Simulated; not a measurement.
Input file of a DFT run on ThF3 with the program:

```yaml
crystal:
  lattice:
    - [0.0, 2.8645651624, 2.8645651624]
    - [2.8645651624, 0.0, 2.8645651624]
    - [2.8645651624, 2.8645651624, 0.0]
  atoms:
    - { symbol: Th, position: [0.0, 0.0, 0.0] }
    - { symbol: F, position: [0.5, 0.5, 0.5] }
    - { symbol: F, position: [0.25, 0.25, 0.25] }
    - { symbol: F, position: [0.75, 0.75, 0.75] }
basis:
  ecutwfc: 420
  ecutrho_ratio: 4
kpoints:
  mp_grid: { grid: [6, 6, 6] }
hamiltonian:
  xc: lda
scf:
  occupations: { method: gaussian, width: 0.05 }
output:
  forces: true
  stress: true
  eigenvalues: true
```

Launched as:
```sh
dft run input.yaml --threads 4 --pin off --max-ram 4096MiB --backend cpu --events-out ev --progress --plain --runs-dir out
```

The cell came from substitution into a structure type; whether the compound takes it is for experiment to say.

Q: Predict the main results.

A: Pressure 0.2 GPa, gap on the mesh zero (metallic) (LDA, scalar-relativistic).

What the program printed, in part:

```
Pseudopotentials: kind: paw
Pseudopotential: Th, paw, valence charge 12, recommended cutoff 420 eV (normal), Th.paw
Pseudopotential: F, paw, valence charge 7, recommended cutoff 420 eV (normal), F.paw
Crystal: 4 atoms, lattice volume = 47.012 Å³
Basis set: ecut = 420 eV, 941 PW (Γ)
Bands: 21, of which v1, the nominal top of the filled ones, is band 17 counted from 1 (16 counted from 0)
Symmetry: 48 space group operations
Space group: Fm-3m (ITA 225), of the structure as read, at distance tolerance 3.6e-5 Å
k-points: 16 of 216
Initial density: superposition of atomic densities (neutral atoms: chi_scale 0, normalization atom), corrected by the library's trained network
Initial wavefunctions: pseudopotential atomic-orbital guess
Functional: x = slater, c = lda
```

```
SCF iter   1: F=—  HF=-15259.294474 eV  |F-HF|=—  |Δ(HF+E_count)|=         —  Δρ=3.37e-2  dr2=4.04e-1  ethr=1.77e-3  ⟨swp⟩=4.1  Hψ=1476  notcnv=0
SCF iter   2: F=—  HF=-15259.241588 eV  |F-HF|=—  |Δ(HF+E_count)|=   5.29e-2  Δρ=2.20e-2  dr2=1.82e-1  ethr=1.22e-3  ⟨swp⟩=2.8  Hψ=814  notcnv=0
SCF iter   3: F=—  HF=-15259.191817 eV  |F-HF|=—  |Δ(HF+E_count)|=   4.98e-2  Δρ=4.81e-3  dr2=2.61e-3  ethr=5.52e-4  ⟨swp⟩=2.4  Hψ=627  notcnv=0
SCF iter   4: F=—  HF=-15259.192802 eV  |F-HF|=—  |Δ(HF+E_count)|=   9.85e-4  Δρ=2.94e-3  dr2=2.86e-3  ethr=7.92e-6  ⟨swp⟩=2.0  Hψ=680  notcnv=0
SCF iter   5: F=—  HF=-15259.192083 eV  |F-HF|=—  |Δ(HF+E_count)|=   7.18e-4  Δρ=8.38e-4  dr2=3.64e-4  ethr=7.92e-6  ⟨swp⟩=2.1  Hψ=515  notcnv=0
SCF iter   6: F=—  HF=-15259.192015 eV  |F-HF|=—  |Δ(HF+E_count)|=   6.81e-5  Δρ=4.51e-4  dr2=1.11e-4  ethr=1.10e-6  ⟨swp⟩=1.6  Hψ=346  notcnv=0
SCF iter   7: F=—  HF=-15259.191988 eV  |F-HF|=—  |Δ(HF+E_count)|=   2.69e-5  Δρ=1.28e-4  dr2=6.02e-6  ethr=3.35e-7  ⟨swp⟩=2.0  Hψ=564  notcnv=0
SCF iter   8: F=—  HF=-15259.191988 eV  |F-HF|=—  |Δ(HF+E_count)|=   2.95e-7  Δρ=3.59e-5  dr2=5.58e-7  ethr=1.82e-8  ⟨swp⟩=1.6  Hψ=346  notcnv=0
SCF iter   9: F=-15259.191988 eV  HF=-15259.191988 eV  |F-HF|=6.56e-9  |Δ(HF+E_count)|=   1.34e-7  Δρ=4.60e-6  dr2=9.84e-9  ethr=3.03e-10  ⟨swp⟩=5.8  Hψ=1545  notcnv=0
```

```
SCF 1 converged in 9 iterations: F = -15259.191988 eV  dr2 = 9.84e-9
SCF converged after 9 iterations
Free energy (F): -15259.191988 eV
E sigma→0 (E₀):  -15259.188936 eV
Entropy (-TS):   -0.006104 eV (-1.526 meV/atom)
Fermi energy:    17.648757 eV
--- Forces (eV/Å), atoms counted from 1 ---
  atom   1  Th     0.00000000     0.00000000     0.00000000
  atom   2  F      0.00000000     0.00000000     0.00000000
  atom   3  F      0.00000000     0.00000000     0.00000000
  atom   4  F      0.00000000     0.00000000     0.00000000
--- Stress (GPa, compression-positive) ---
        0.168483       0.000000       0.000000
        0.000000       0.168483       0.000000
        0.000000       0.000000       0.168483
  P = ⅓ Tr σ = 0.1685 GPa (1.685 kbar)
```

Total energies depend on the potentials used, so only differences within one code and one set of settings carry meaning.

Scalar-relativistic only: spin–orbit splittings of the heavy atoms' levels are missing. The cell is a metal with an odd number of electrons, and spin polarisation wasn't tried. The k-mesh is coarse, so small energy differences aren't converged.

Run times: of two timed runs behind this (LDA single point; inputs of 4 atoms), the shorter took 1 s of wall time and the longer 6.5 s, on 4 threads (processor not recorded). The program was a development build.
